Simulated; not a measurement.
Li (fcc (Cu type)), relaxed with PBEsol (plane waves, PAW): a = 4.3218 Å, b = 4.3218 Å, c = 4.3218 Å, α = 90.00°, β = 90.00°, γ = 90.00°.

Task: The same phase is relaxed and computed with r²SCAN in the same code. What is the cell now?

Result: a = b = c = 4.375 Å, α = β = γ = 90.00°.

Not the usual ambient phase: Li, fcc (Cu type). All cells were relaxed under the symmetry of their starts (and spin orders); stability against distortions was not tested throughout.

Potentials: the earlier of the program's two PAW sets. The files were generated under PBE; for other functionals the program regenerates the frozen cores, and for LDA and PBEsol the local potential too.

The program is a plane-wave DFT code.
